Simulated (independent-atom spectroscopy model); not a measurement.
X-ray reflectivity of Ta / WSe₂ / ZrO₂ / Si

Calculated: specular X-ray reflectivity by Parratt recursion with Névot-Croce roughness and Henke factors; no beam divergence or background; θ is the grazing angle of incidence, not 2θ. Photon energy 8047.8 eV; layers from the top.

```
layer  density (g/cm³)  thickness (nm)  roughness of its top (nm)
   Ta            15.17            4.28                       0.49
 WSe₂             8.78            11.6                       0.25
 ZrO₂             5.16            15.4                       0.66
   Si             2.33       substrate                       0.15
```

(θ (°), log₁₀ R): (0.080, -0.01), (0.110, -0.02), (0.140, -0.02), (0.170, -0.03), (0.200, -0.03), (0.230, -0.04), (0.260, -0.05), (0.290, -0.06), (0.320, -0.08), (0.350, -0.11), (0.380, -0.16), (0.410, -0.25), (0.440, -0.48), (0.470, -0.66), (0.500, -0.65), (0.530, -0.75), (0.560, -0.84), (0.590, -0.85), (0.620, -0.96), (0.650, -1.21), (0.680, -1.42), (0.710, -1.40), (0.740, -1.42), (0.770, -1.56), (0.800, -1.72), (0.830, -1.75), (0.860, -1.80), (0.890, -2.03), (0.920, -2.45), (0.950, -2.64), (0.980, -2.51), (1.010, -2.57), (1.040, -2.89), (1.070, -3.13), (1.100, -3.00), (1.130, -3.07), (1.160, -3.63), (1.190, -4.14), (1.220, -3.28), (1.250, -3.09), (1.280, -3.23), (1.310, -3.42), (1.340, -3.24), (1.370, -3.08), (1.400, -3.15), (1.430, -3.42), (1.460, -3.46), (1.490, -3.18), (1.520, -3.07), (1.550, -3.17), (1.580, -3.38), (1.610, -3.42), (1.640, -3.30), (1.670, -3.31), (1.700, -3.52), (1.730, -3.85), (1.760, -3.82), (1.790, -3.62), (1.820, -3.64), (1.850, -3.90)

The reflectivity stays below one half from 0.44° on. Away from its ends the grid shows 8 minima deeper than 0.02 in log₁₀ R, and log₁₀ R is -3.9 at 1.85°.
